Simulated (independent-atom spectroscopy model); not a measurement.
Calculated for a thin film: kinematic factor at the mean atomic weight, Rutherford cross section in the laboratory frame with L'Ecuyer screening, area = atoms × cross section. Energy loss, isotope splitting and nuclear resonances are left out, resolution is ideal, and atoms about as light as the ion give no peak. Conditions: 1 MeV ⁴He ions, scattering angle 165°.

Question: Which composition gives this spectrum?

```
energy (keV)  relative intensity
         366                19.3
         751                87.5
         780                47.1
         897               100.0
```

In this model the signal per atom, relative to the largest, is 0.0161 for the peak at 366, 0.175 for the peak at 751, 0.236 for the peak at 780, 1.00 for the peak at 897.

A. Nd₂Mn₃Cu₂O₂₄
B. NdMn₅Cu₂O₁₂
C. Nd₂Mn₄Cu₂O₁₃
D. NdMn₄Cu₃O₁₂

Answer: B. Assignments: 366 O, 751 Mn, 780 Cu, 897 Nd. Intensity over signal per atom gives O 19.3/0.0161 ≈ 1200, Mn 87.5/0.175 ≈ 500, Cu 47.1/0.236 ≈ 200, Nd 100.0/1.00 ≈ 100, in the ratio 12 : 5 : 2 : 1.
